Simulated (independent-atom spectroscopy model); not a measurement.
## X-ray reflectivity of Pt / MoS₂ / Au / LiF / Al₂O₃

Simulated: specular X-ray reflectivity by Parratt recursion with Névot-Croce roughness and Henke factors; no beam divergence or background; θ is the grazing angle of incidence, not 2θ. Photon energy 10000 eV; layers from the top.

```tsv
layer	density (g/cm³)	thickness (nm)	roughness of its top (nm)
Pt	21.36	14.8	0.65
MoS₂	4.82	4.33	0.68
Au	18.01	28.1	0.32
LiF	2.37	17.3	0.45
Al₂O₃	3.95	substrate	0.51
```

```tsv
θ (°)	log₁₀ R
0.06	-0.01
0.07	-0.01
0.08	-0.01
0.09	-0.01
0.1	-0.01
0.11	-0.02
0.12	-0.02
0.13	-0.02
0.14	-0.02
0.15	-0.02
0.16	-0.02
0.17	-0.03
0.18	-0.03
0.19	-0.03
0.2	-0.03
0.21	-0.03
0.22	-0.04
0.23	-0.04
0.24	-0.04
0.25	-0.04
0.26	-0.04
0.27	-0.05
0.28	-0.05
0.29	-0.05
0.3	-0.06
0.31	-0.06
0.32	-0.06
0.33	-0.07
0.34	-0.07
0.35	-0.08
0.36	-0.08
0.37	-0.09
0.38	-0.10
0.39	-0.11
0.4	-0.12
0.41	-0.12
0.42	-0.13
0.43	-0.15
0.44	-0.17
0.45	-0.20
0.46	-0.24
0.47	-0.30
0.48	-0.41
0.49	-0.57
0.5	-0.79
0.51	-1.15
0.52	-1.74
0.53	-1.35
0.54	-0.98
0.55	-0.88
```

The reflectivity stays below one half from 0.47° on. Away from its ends the grid shows 1 minimum deeper than 0.02 in log₁₀ R, and log₁₀ R is -0.9 at 0.55°.
